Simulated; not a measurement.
AlCuCl₄ in space group P-42c (No. 112; Al on 2d, Cu on 2e, Cl on 8n) at seven volumes, r²SCAN in a plane-wave PAW code, shape and atoms relaxed at each. One row is withheld.

```json
[
 {"V (Å³/atom)": "22.412", "P (GPa)": "1.81", "gap on the k-mesh (eV)": "3.28"},
 {"V (Å³/atom)": "23.150", "P (GPa)": "1.06", "gap on the k-mesh (eV)": "3.21"},
 {"V (Å³/atom)": "23.889", "P (GPa)": "0.45", "gap on the k-mesh (eV)": "3.14"},
 {"V (Å³/atom)": "24.628", "P (GPa)": "0.00", "gap on the k-mesh (eV)": "3.09"},
 {"V (Å³/atom)": "25.367", "P (GPa)": "?", "gap on the k-mesh (eV)": "?"},
 {"V (Å³/atom)": "26.106", "P (GPa)": "-0.66", "gap on the k-mesh (eV)": "2.99"},
 {"V (Å³/atom)": "26.845", "P (GPa)": "-0.90", "gap on the k-mesh (eV)": "2.94"}
]
```

### Question
Fit the shown pressures and predict the withheld one.

### Answer
Third-order Birch–Murnaghan: P = (3/2)B₀(x^(7/2) − x^(5/2))[1 + (3/4)(B′ − 4)(x − 1)] with x = (V₀/V)^(2/3). Least squares on the six rows gives V₀ = 24.613 Å³/atom, B₀ = 13.98 GPa, B′ = 6.97. At V = 25.367, x = 0.9801 and P = -0.38 GPa. The run itself gave -0.36 GPa.

### Question
Do the same for the gap.

### Answer
A parabola in y = ln(V/V₀) gives E_g = 3.09 + (-1.8)y + (2)y² eV; at y = 0.0302 that is 3.03 eV. The run gave 3.03 eV.

The first step of the workflow began from a Materials Project structure, measured or hypothetical; the Crystallography Open Database copy checked does not list it. COD files the formula under space group No. 33. Whether it is the stable phase at ambient conditions was not checked. The cell was relaxed with r²SCAN under the symmetry of its start; its stability against distortions is not shown here. No spin polarisation was allowed.

Potentials: the later of the program's two PAW sets.
